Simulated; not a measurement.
Relaxed bulk TaGa3:

```
Ta Ga
1.0
    -1.91470    1.91470    4.37779
     1.91470   -1.91470    4.37779
     1.91470    1.91470   -4.37779
Ta Ga
1 3
Direct
  0.00000 0.00000 0.00000
  0.75000 0.25000 0.50000
  0.25000 0.75000 0.50000
  0.50000 0.50000 0.00000
```

Miller indices refer to the conventional cell of I4/mmm (No. 139), a = 3.829 Å, b = 3.829 Å, c = 8.756 Å, α = 90.00°, β = 90.00°, γ = 90.00°.

The (001) slab of 6 planes, 10.9 Å thick with 15 Å of vacuum as cut; outer planes TaGa (top) and Ga (bottom).

Level of theory: DFT PBE, scalar-relativistic, plane waves, PAW. Settings: cutoff 420 eV, Γ-centred mesh 9×9×1 on the computed 12-atom cell, Gaussian smearing of 0.10 eV; no spin polarisation. A dipole correction removes the field between periodic images along c.


Results for the relaxed slab:

```json
{
  "Surface energy (mean of both faces)": "1.19 J/m²",
  "Work function": "4.31 eV (top), 4.47 eV (bottom)",
  "Dipole of the slab along +c, per cell": "0.01 e·Å"
}
```

Relaxation lowers the energy by 0.308 J/m² a face; the largest move is 0.458 Å.

```tsv
plane (bottom to top)	atoms	spacing to next, bulk (Å)	relaxed (Å)	change (%)	rumpling (Å)
1	Ga2	2.189	2.266	+3.5	0.000
2	TaGa	2.189	2.260	+3.3	0.218
3	Ga2	2.189	2.237	+2.2	0.000
4	TaGa	2.189	2.238	+2.2	0.084
5	Ga2	2.189	2.311	+5.6	0.000
6	TaGa				0.527
```

Spin-orbit coupling is left out, which matters for the bands of heavy elements.

Wall times, where recorded: PBE single point (2 runs, 4 to 12 atoms), 19 to 62 s each; PBE cell relaxation (4 atoms), 3.4 min; PBE relaxation (12 atoms), 7.8 min. They ran on one thread (processor not recorded). The times give a sense of scale, and aren't a controlled comparison. The program was a development build.
